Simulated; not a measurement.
HfO2:
```
HfO2
1.0
    3.53744     0.00000     0.00000
    0.00000     3.53744     0.00000
    0.00000     0.00000     5.10350
Hf O
2 4
Cartesian
  1.76872   1.76872   2.55175
  0.00000   0.00000   0.00000
  0.00000   1.76872   3.59077
  0.00000   1.76872   1.03902
  1.76872   0.00000   4.06447
  1.76872   0.00000   1.51273
```

Tensor components refer to the Cartesian frame of this cell.

### Question
Give the high-frequency dielectric tensor and the Born effective charge tensors of the independent atoms from DFPT, DFT-LDA with PAW potentials.

### Answer

ε∞:
```
5.37  0.00  0.00
0.00  5.37  0.00
0.00  0.00  4.90
```
Z* of atom 1 (Hf), rows: field, columns: displacement, in e:
```
5.57  0.00  0.00
0.00  5.57  0.00
0.00  0.00  4.92
```
Z* of atom 3 (O), rows: field, columns: displacement, in e:
```
-3.41   0.00   0.00
 0.00  -2.16   0.00
 0.00   0.00  -2.46
```

Space group P4_2/nmc. This is a known high-temperature phase of the composition, computed here at zero pressure and temperature. Symmetry was held in the LDA relaxation; phonons on a q-mesh show no instability. The run is not spin-polarised. Scalar-relativistic: spin–orbit coupling is off unless named, which matters more the heavier the elements.

Potentials: the earlier of the program's two PAW sets. The files were generated under PBE; for other functionals the program regenerates the frozen cores, and for LDA and PBEsol the local potential too.
